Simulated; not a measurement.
**Checking a converged run of CmPd₃**

CmPd₃ is taken as an experimental structure (space group Pm-3m), 4 atoms in the cell. Source: COD entry 1524326; the sample's temperature and pressure aren't taken into account, and it need not be the stable phase.

Theory: DFT, HSE06, PAW, plane waves, scalar-relativistic.

```yaml
crystal:
  lattice:
    - [4.147, 0.0, 0.0]
    - [0.0, 4.147, 0.0]
    - [0.0, 0.0, 4.147]
  atoms:
    - { symbol: Pd, position: [0.0, 0.5, 0.5], spin: 1.0 }
    - { symbol: Pd, position: [0.5, 0.0, 0.5], spin: 1.0 }
    - { symbol: Pd, position: [0.5, 0.5, 0.0], spin: 1.0 }
    - { symbol: Cm, position: [0.0, 0.0, 0.0], spin: 7.0 }
  symmetry: { detect: false, time_reversal: true }
magnetization:
  spin_polarized: true
hamiltonian:
  xc: hse06
  pseudopotentials: { kind: paw }
basis:
  ecutwfc: 420
kpoints:
  mp_grid: { grid: [3, 3, 3] }
scf:
  occupations: { method: fermi_dirac, width: 0.1 }
  lower_state_search: "off"
  initial_density:
    shell_occupations:
      - { site: 3, l: f, spin: up, matrix: [[0.999999, 0.0, 0.0, 0.0, 0.0, 0.0, 0.0], [0.0, 0.999999, 0.0, 0.0, 0.0, 0.0, 0.0], [0.0, 0.0, 0.999999, 0.0, 0.0, 0.0, 0.0], [0.0, 0.0, 0.0, 0.999999, 0.0, 0.0, 0.0], [0.0, 0.0, 0.0, 0.0, 0.999999, 0.0, 0.0], [0.0, 0.0, 0.0, 0.0, 0.0, 0.999999, 0.0], [0.0, 0.0, 0.0, 0.0, 0.0, 0.0, 0.999999]] }
      - { site: 3, l: f, spin: down, matrix: [[1.0e-06, 0.0, 0.0, 0.0, 0.0, 0.0, 0.0], [0.0, 1.0e-06, 0.0, 0.0, 0.0, 0.0, 0.0], [0.0, 0.0, 1.0e-06, 0.0, 0.0, 0.0, 0.0], [0.0, 0.0, 0.0, 1.0e-06, 0.0, 0.0, 0.0], [0.0, 0.0, 0.0, 0.0, 1.0e-06, 0.0, 0.0], [0.0, 0.0, 0.0, 0.0, 0.0, 1.0e-06, 0.0], [0.0, 0.0, 0.0, 0.0, 0.0, 0.0, 1.0e-06]] }
  max_iter: 200
output:
  forces: true
  stress: true
```

Command:
```sh
dft run input.yaml --threads 4 --pin off --max-ram 10240MiB --backend cpu --events-out ev --progress --plain --runs-dir out
```

Wall time and machine: 60 s on 4 threads of Arm Neoverse V1, on a shared host, peak memory 1 GiB.

The end of the output:

```
SCF 4 converged in 6 iterations: F = -37121.601215 eV  dr2 = 2.14e-10
  Residual-converged pass: ⟨swp⟩=2.9  Hψ=2500  notcnv=0  max |occ|·‖R‖ = 2.6e-7 eV (tolerance 2.7e-7 eV)  dr2=2.13e-10  dr2_m=9.10e-12  dr2_onsite=6.87e-12  max |Δocc| = 1.2e-13
hybrid outer 3: dexx = +5.553e-8 eV, tail = 1.03e-9 eV, Δε = 5.01e-4 eV (about 3.38e-5 eV left of the loop's levels), ΔF = 2.47e-14 eV/Å (tail 5.39e-5)
the last iteration of the SCF fills more bands at one k-point than at another: 39 at σ=↑ k=0 and 40 at σ=↑ k=3; 32 at σ=↓ k=0 and 33 at σ=↓ k=3 (a band counts as filled where it holds over half of its capacity, the bands of one level by their mean; [...]
this state was not tested for a lower state beside it, because the functional holds exact exchange (a hybrid, or Hartree-Fock), whose exchange loop this test does not read (fock_operator); [...]
hybrid SCF converged: 3 outer / 30 inner (+18 warm-up), last move |dexx| = 5.55e-8 eV, tail = 1.03e-9 eV
Magnetization: 7.0167 μB (39.5083 up, 32.4917 down)
Absolute magnetization: 7.0806 μB (∫|ρ↑−ρ↓|, with the PAW one-centre terms)
Spin contamination: 0.0782 ħ² per cell (⟨S²⟩ above its minimum at these occupations)
Per-site moments (μB) at R_I (Å): [(0.0023, 1.2096), (0.0023, 1.2096), (0.0023, 1.2096), (6.8006, 1.2096)]
Free energy (F): -37121.601215 eV
Frozen-core exchange: fock
Harris-Foulkes:  -37121.601215 eV  (|F-HF|=1.89e-10)
Internal energy: -37121.552674 eV  (E = F + TS)
E sigma→0 (E₀):  -37121.576944 eV
Entropy (-TS):   -0.048541 eV (-12.135 meV/atom)
Fermi energy:    18.343640 eV
--- Forces (eV/Å), atoms counted from 1 ---
  atom   1  Pd     0.00000000    -0.00000000    -0.00000000
  atom   2  Pd    -0.00000000     0.00000000    -0.00000000
  atom   3  Pd    -0.00000000    -0.00000000     0.00000000
  atom   4  Cm     0.00000000     0.00000000     0.00000000
--- Stress (GPa, compression-positive) ---
       -0.072558       0.000000       0.000000
        0.000000      -0.072592      -0.000000
        0.000000      -0.000000      -0.072597
  P = ⅓ Tr σ = -0.0726 GPa (-0.726 kbar)
  guard bands above this table: 8 of the run's 50 bands. The solve was not asked for them (output.publish_guard_bands: true or output.eigenvalues: true publishes all)
```

The mesh is coarse, so energy differences (and at times their sign) aren't converged.

Spin–orbit coupling is left out, so orbital moments of the f shell are missing. Hybrids strongly overstate moments, exchange splitting and magnetic energies in itinerant metals. Pressures are approximate, as the exchange loop's threshold is loose for stress. With one magnetic atom in the cell its copies can only be parallel; orders in a larger cell may lie lower.

Site moments are taken inside atomic spheres and don't add up to the total.

Q: The run converged. Is this the lowest state of the cell, and if not, what lies lower and how is it reached?

A: None of the other runs went lower. It is the lowest of 2 states reached by 14 converged runs, and the next lies 1942 meV/atom higher (non-magnetic (no spin polarisation), no gap on the k-mesh). That doesn't prove a ground state. Orders that need a larger cell or non-collinear spins weren't tried. Sign patterns typed on Pd1 Pd2 Pd3 Cm4: ++++, ++--, +++-, +-+-, 0+00; other orders that fit weren't typed.
